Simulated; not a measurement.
A starting guess for AlAg:

```xyz
4
Lattice="1.5834 -4.8145 0.0000 1.5834 4.8145 0.0000 0.0000 0.0000 3.9739" Properties=species:S:1:pos:R:3 pbc="T T T"
Ag     1.5834    -1.3384     0.9935
Al     1.5834    -4.0250     0.9935
Ag     1.5834     1.3384     2.9804
Al     1.5834     4.0250     2.9804
```

Task: What pressure and largest force component does plane-wave PAW r²SCAN find here?

Result: 19.9 GPa and 1.06 eV/Å.

Task: Cell and atoms are relaxed under the start's symmetry. What changes?

Result: The volume grows by 10.9 % and the energy changes by -241 meV/atom; space group Cmcm. Structure at the end of this first relaxation, on a coarse k-mesh:
```xyz
4
Lattice="1.4196 -5.2635 0.0000 1.4196 5.2635 0.0000 0.0000 0.0000 4.4974" Properties=species:S:1:pos:R:3 pbc="T T T"
Ag     1.4196    -1.7345     1.1244
Al     1.4196    -4.4798     1.1244
Ag     1.4196     1.7345     3.3731
Al     1.4196     4.4798     3.3731
```

The start of the workflow was typed in or built on a structure type; neither database checked (COD, Materials Project) lists it. Its standing as an ambient phase is unchecked. The cell was relaxed with r²SCAN under the symmetry of its start; whether a distortion lowers the energy is not shown. No spin polarisation was allowed.

Potentials: the later of the program's two PAW sets.
